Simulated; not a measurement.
Values for one crystal, relaxed and computed with DFT-PBEsol with PAW potentials; other levels are named.

- Volume per atom: 8.22 Å³
- Band gap: 2.40 eV (indirect)
- Formation energy from the elements (no fitted shifts): -415 meV/atom
- Largest static χ(2) component: 12 pm/V
- Valence-band maximum: at Γ
- Highest zone-centre frequency (without LO–TO term): 1010 cm⁻¹
- Mechanical stability: stable (all eigenvalues of C positive)

Which compound is it?
A) BP, zinc blende
B) SiO2, rutile
C) SiO2, Pbcn (Si on 4c, O on 8d)
D) SiBCN, P3m1 (B on 1b, Si on 1c, C on 1b, N on 1c)

D, SiBCN, P3m1 (B on 1b, Si on 1c, C on 1b, N on 1c)

The start of the workflow was typed in or built on a structure type; neither database checked (COD, Materials Project) lists it. Its standing as an ambient phase is unchecked. Symmetry was held in the PBEsol relaxation; phonons on a q-mesh show no instability. The volume moved by -19 % from the start of the relaxation. The references are the lowest solids computed at this level, not always the standard phases (solids in place of the gases).

Potentials: the earlier of the program's two PAW sets. The files were generated under PBE; for other functionals the program regenerates the frozen cores, and for LDA and PBEsol the local potential too.
